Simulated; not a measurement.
Input file for the program:

Input:
```yaml
crystal:
  lattice:
    - [2.5689221736, 1.4831679085, 9.21224]
    - [-2.5689221736, 1.4831679085, 9.21224]
    - [0.0, -2.9663358169, 9.21224]
  atoms:
    - { symbol: W, position: [0.0895, 0.0895, 0.5896] }
    - { symbol: W, position: [0.5896, 0.0895, 0.0895] }
    - { symbol: W, position: [0.0895, 0.5896, 0.0895] }
    - { symbol: W, position: [0.4104, 0.9105, 0.9105] }
    - { symbol: W, position: [0.9105, 0.9105, 0.4104] }
    - { symbol: W, position: [0.9105, 0.4104, 0.9105] }
    - { symbol: W, position: [0.1655, 0.1655, 0.1655] }
    - { symbol: W, position: [0.8345, 0.8345, 0.8345] }
    - { symbol: W, position: [0.0, 0.0, 0.0] }
    - { symbol: W, position: [0.4518, 0.4518, 0.4518] }
    - { symbol: W, position: [0.5482, 0.5482, 0.5482] }
    - { symbol: W, position: [0.3483, 0.3483, 0.3483] }
    - { symbol: W, position: [0.6517, 0.6517, 0.6517] }
kpoints:
  mp_grid: { grid: [8, 8, 8] }
basis: { xc_grid: 2 }
hamiltonian:
  xc: pbe
  pseudopotentials: { paw: { folder: ./paw }, kind: paw }
scf:
  occupations: { method: gaussian, width: 0.1 }
relax:
  f_tol: 0.02
  max_steps: 150
  cell: {}
output: { eigenvalues: true }
```

Output (shortened):

```
basis.fft_grid_basis auto: the FFT boxes are laid along the combinations [[1, 0, -1], [0, 1, -1], [0, 0, 1]] of the cell's own vectors, 5.138, 5.138 and 9.678 …
Pseudopotential: W, paw, valence charge 14
Functional definition: PBE
Crystal: 13 atoms, lattice volume = 210.600 Å³
Basis set: ecut = 420 eV, 4153 PW (Γ), FFT grids on a1−a3, a2−a3, a3, exchange–correlation on 72×72×144 points (8 copies of the dense FFT grid, shifted against one another)
Bands: 110, of which v1, the nominal top of the filled ones, is band 91 counted from 1 (90 counted from 0)
Symmetry: 12 space group operations
Space group: R-3m (ITA 166), of the structure as read, at distance tolerance 5.9e-5 Å
k-points: 65 of 512
SCF 1 converged in 9 iterations: F = -135011.923333 eV  dr2 = 2.00e-10
relax step   1: F+E_penalty+E_count = -135011.92333290 eV  Δ(F+E_penalty+E_count) = +0.000e0 eV  max|allowed force component| = 1.248e0 eV/Å  Δτ_max = 0.0000 Å  P = +10.280 GPa  Ω = 210.600 Å³  (9 SCF iters, dr2 threshold 1.00e-7 eV, accepted)
Crystal: 13 atoms, lattice volume = 233.787 Å³
Basis set: ecut = 420 eV, 4561 PW (Γ), FFT grids on a1−a3, a2−a3, a3, exchange–correlation on 72×72×144 points (8 copies of the dense FFT grid, shifted against one another)
SCF 2 converged in 7 iterations: F = -135010.733883 eV  dr2 = 1.02e-7
relax step   2: F+E_penalty+E_count = -135010.73388279 eV  Δ(F+E_penalty+E_count) = +1.189e0 eV  max|allowed force component| = 1.970e0 eV/Å  Δτ_max = 0.1956 Å  P = -16.052 GPa  Ω = 233.787 Å³  energy of the carried Pulay correction = -1.315e-2 eV  (7 SCF …
Crystal: 13 atoms, lattice volume = 218.749 Å³
Basis set: ecut = 420 eV, 4291 PW (Γ), FFT grids on a1−a3, a2−a3, a3, exchange–correlation on 72×72×144 points (8 copies of the dense FFT grid, shifted against one another)
SCF 3 converged in 9 iterations: F = -135012.315309 eV  dr2 = 1.09e-11
relax step   3: F+E_penalty+E_count = -135012.31530864 eV  Δ(F+E_penalty+E_count) = -3.920e-1 eV  max|allowed force component| = 6.432e-1 eV/Å  Δτ_max = 0.0587 Å  P = -1.694 GPa  Ω = 218.749 Å³  energy of the carried Pulay correction = -4.783e-3 eV  (9 SCF iters, accepted)
Crystal: 13 atoms, lattice volume = 217.474 Å³
Basis set: ecut = 420 eV, 4267 PW (Γ), FFT grids on a1−a3, a2−a3, a3, exchange–correlation on 72×72×144 points (8 copies of the dense FFT grid, shifted against one another)
SCF 4 converged in 6 iterations: F = -135012.348889 eV  dr2 = 1.90e-9
relax step   4: F+E_penalty+E_count = -135012.34888858 eV  Δ(F+E_penalty+E_count) = -3.358e-2 eV  max|allowed force component| = 2.223e-1 eV/Å  Δτ_max = 0.0088 Å  P = -0.122 GPa  Ω = 217.474 Å³  energy of the carried Pulay correction = -4.046e-3 eV  (6 SCF …
Crystal: 13 atoms, lattice volume = 217.423 Å³
Basis set: ecut = 420 eV, 4249 PW (Γ), FFT grids on a1−a3, a2−a3, a3, exchange–correlation on 72×72×144 points (8 copies of the dense FFT grid, shifted against one another)
SCF 5 converged in 6 iterations: F = -135012.354640 eV  dr2 = 2.48e-9
relax step   5: F+E_penalty+E_count = -135012.35463957 eV  Δ(F+E_penalty+E_count) = -5.751e-3 eV  max|allowed force component| = 9.203e-2 eV/Å  Δτ_max = 0.0111 Å  P = -0.067 GPa  Ω = 217.423 Å³  energy of the carried Pulay correction = -4.017e-3 eV  (6 SCF …
Crystal: 13 atoms, lattice volume = 217.388 Å³
Basis set: ecut = 420 eV, 4237 PW (Γ), FFT grids on a1−a3, a2−a3, a3, exchange–correlation on 72×72×144 points (8 copies of the dense FFT grid, shifted against one another)
SCF 6 converged in 6 iterations: F = -135012.358346 eV  dr2 = 4.23e-9
relax step   6: F+E_penalty+E_count = -135012.35834640 eV  Δ(F+E_penalty+E_count) = -3.707e-3 eV  max|allowed force component| = 3.496e-2 eV/Å  Δτ_max = 0.0276 Å  P = +0.085 GPa  Ω = 217.388 Å³  energy of the carried Pulay correction = -3.997e-3 eV  (6 SCF …
Crystal: 13 atoms, lattice volume = 217.464 Å³
SCF 7 converged in 6 iterations: F = -135012.358791 eV  dr2 = 1.73e-10
relax step   7: F+E_penalty+E_count = -135012.35879108 eV  Δ(F+E_penalty+E_count) = -4.447e-4 eV  max|allowed force component| = 9.697e-3 eV/Å  Δτ_max = 0.0074 Å  P = +0.033 GPa  Ω = 217.464 Å³  energy of the carried Pulay correction = -4.040e-3 eV  (6 SCF …
Crystal: 13 atoms, lattice volume = 217.464 Å³
SCF 8 converged in 9 iterations: F = -135012.362876 eV  dr2 = 1.28e-17
relax step   8: F+E_penalty+E_count = -135012.36287599 eV  Δ(F+E_penalty+E_count) = -4.085e-3 eV  max|allowed force component| = 9.690e-3 eV/Å  Δτ_max = 0.0000 Å  P = +0.035 GPa  Ω = 217.464 Å³  stress off target by 4.37e-2 GPa  SCF on the basis re-selected …
SCF converged after 9 iterations
Stability not checked: this state was not tested for a lower state beside it, because too few of the mixer's solves of this state at the end of the SCF gave a …
Free energy (F): -135012.362876 eV
Harris-Foulkes:  -135012.362876 eV  (|F-HF|=2.91e-11)
Internal energy: -135012.287172 eV  (E = F + TS)
E sigma→0 (E₀):  -135012.325024 eV
Entropy (-TS):   -0.075704 eV (-5.823 meV/atom)
Fermi energy:    20.794191 eV
--- Per-component energies (eV) ---
  E_band       = -1332.864409
  E_kinetic    = 5467.133337
  E_local      = -7900.585535  (includes V_loc(G=0)·N_el)
  E_nonlocal   = -329.365481
  E_hartree    = 3269.830361
  E_xc         = -3472.860403
  E_vxc        = -2997.770508  (∫ρ·V_xc dr)
  E_paw        = -111511.632836  (= ΣΔE_a)
  E_vpaw       = -2111.938920  (= ΣTr[D̂ρ^β])
  E_aug_tail   = 0.001976  (compensation charges beyond the density's cutoff)
  E_ewald      = -20534.808591
  E_smearing   = -0.075704  (= −TS)
  E_closure    = 0.000000  (closes the sum)
  Σ components = -135012.362876   (vs F -135012.362876, Δ=0.00e0)
--- Forces (eV/Å), atoms counted from 1 ---
  atom   1  W      0.00000000    -0.00455903     0.00010081
  atom   2  W      0.00394824     0.00227952     0.00010081
  atom   3  W     -0.00394824     0.00227952     0.00010081
  atom   4  W     -0.00394824    -0.00227952    -0.00010081
  atom   5  W      0.00000000     0.00455903    -0.00010081
  atom   6  W      0.00394824    -0.00227952    -0.00010081
  atom   7  W      0.00000000     0.00000000    -0.00969018
  atom   8  W      0.00000000     0.00000000     0.00969018
  atom   9  W      0.00000000     0.00000000     0.00000000
  atom  10  W      0.00000000     0.00000000     0.00234600
  atom  11  W      0.00000000     0.00000000    -0.00234600
  atom  12  W      0.00000000     0.00000000     0.00306784
  atom  13  W      0.00000000     0.00000000    -0.00306784
  max |Σ_I F_I| component: 8.75e-18 eV/Å
--- Stress (GPa, compression-positive) ---
        0.031330       0.000000       0.000000
        0.000000       0.031330       0.000000
        0.000000       0.000000       0.043734
  P = ⅓ Tr σ = 0.0355 GPa (0.355 kbar)
--- Band table (eV; the first three rows and the last of 65) ---
  k-point 0: bands = ["-53.5048", "-53.4868", "-53.3399", "-53.3112", "-52.9542", "-52.9061", "-52.8861", "-52.8449", "-52.7561", "-52.7030", "-52.7030", "-52.7030", "-52.7030", "-18.3648", "-18.3085", "-17.8443", "-17.7750", "-17.7750", "-17.7521", …
  k-point 1: bands = ["-53.5041", "-53.4873", "-53.3389", "-53.3121", "-52.9521", "-52.9017", "-52.8825", "-52.8439", "-52.7579", "-52.7089", "-52.7070", "-52.7030", "-52.7030", "-18.3181", "-18.2590", "-17.8363", "-17.7745", "-17.7735", "-17.7392", …
  k-point 2: bands = ["-53.5023", "-53.4890", "-53.3361", "-53.3148", "-52.9475", "-52.8904", "-52.8717", "-52.8398", "-52.7644", "-52.7253", "-52.7161", "-52.7030", "-52.7030", "-18.1944", "-18.1304", "-17.8144", "-17.7776", "-17.7505", "-17.7266", …
  k-point 64: bands = ["-53.5048", "-53.4868", "-53.3399", "-53.3112", "-52.9521", "-52.9176", "-52.8664", "-52.8556", "-52.7558", "-52.7030", "-52.7030", "-52.7030", "-52.7030", "-18.4041", "-18.2576", "-17.7892", "-17.7892", "-17.7638", "-17.7309", …
--- Relaxed structure (7 steps of the walk, 6 accepted, 1 SCFs on fresh bases) ---
  F+E_penalty+E_count = -135012.36287599 eV   max|allowed force component| = 9.690e-3 eV/Å   (the final SCF, on the basis selected at the relaxed cell)
  cell:  # Å, volume = 217.4635 Å³
    - [2.5927279080870513, 1.4969121556864087, 9.33860217265394]
    - [-2.5927279080870513, 1.4969121556864087, 9.33860217265394]
    - [0.0, -2.9938243113221326, 9.338602172662066]
  atoms:
    - { symbol: W, position: [0.08947982836290883, 0.08947982836290883, 0.5858313983424024] }
    - { symbol: W, position: [0.5858313983424026, 0.08947982836290874, 0.0894798283629088] }
    - { symbol: W, position: [0.08947982836290874, 0.5858313983424026, 0.0894798283629088] }
    - { symbol: W, position: [0.41416860165759717, 0.910520171637091, 0.910520171637091] }
    - { symbol: W, position: [0.910520171637091, 0.910520171637091, 0.4141686016575972] }
    - { symbol: W, position: [0.910520171637091, 0.41416860165759717, 0.910520171637091] }
    - { symbol: W, position: [0.16733316271823495, 0.16733316271823495, 0.16733316271823495] }
    - { symbol: W, position: [0.8326668372817649, 0.8326668372817649, 0.8326668372817649] }
    - { symbol: W, position: [0.0, 0.0, 0.0] }
    - { symbol: W, position: [0.4545117831928265, 0.4545117831928265, 0.4545117831928264] }
    - { symbol: W, position: [0.5454882168071734, 0.5454882168071734, 0.5454882168071735] }
    - { symbol: W, position: [0.34714712405525844, 0.34714712405525844, 0.34714712405525844] }
    - { symbol: W, position: [0.6528528759447416, 0.6528528759447416, 0.6528528759447417] }
```

Cost: around 13 core-minutes (rough) on shared cores.

The start of the workflow was typed in or built on a structure type; neither database checked (COD, Materials Project) lists it. It is not the phase usual at ambient conditions (space group No. 229). Symmetry was held in the PBE relaxation; whether a distortion lowers the energy is not shown. The run is not spin-polarised. Scalar-relativistic: spin–orbit coupling is off unless named, which matters more the heavier the elements.

Potentials: the earlier of the program's two PAW sets.

The program is a plane-wave DFT code.
